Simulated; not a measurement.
**Question.** Each is relaxed and computed with r²SCAN (plane waves, PAW). Which is the only metal?
A. GaAs, P6_3mc (Ga on 2b, As on 2b, Ga on 2a, As on 2a)
B. B6As, R-3m (B on 18h, B on 18h, As on 6c)
C. AlGaAs2, R3m (Al on 3a, Ga on 3a, As on 3a, As on 3a)
D. BAs, P-6m2 (B on 1a, As on 1f)

**Answer.** D, BAs, P-6m2 (B on 1a, As on 1f). BAs: metal; B6As: gap 2.88 eV (indirect); AlGaAs2: gap 1.34 eV (direct); GaAs: gap 0.97 eV (direct). Constructed cells (a structure type filled with these elements, in neither database checked): BAs, P-6m2 (B on 1a, As on 1f). Not the usual ambient phase: BAs, P-6m2 (B on 1a, As on 1f); GaAs, P6_3mc (Ga on 2b, As on 2b, Ga on 2a, As on 2a). Standing as an ambient phase not checked: B6As, R-3m (B on 18h, B on 18h, As on 6c); AlGaAs2, R3m (Al on 3a, Ga on 3a, As on 3a, As on 3a). Perhaps ordered models of mixed-site phases: AlGaAs2, R3m (Al on 3a, Ga on 3a, As on 3a, As on 3a). All cells were relaxed under the symmetry of their starts (and spin orders); stability against distortions was not tested throughout. Spin–orbit coupling is left out wherever it is not named.

Potentials: the later of the program's two PAW sets.
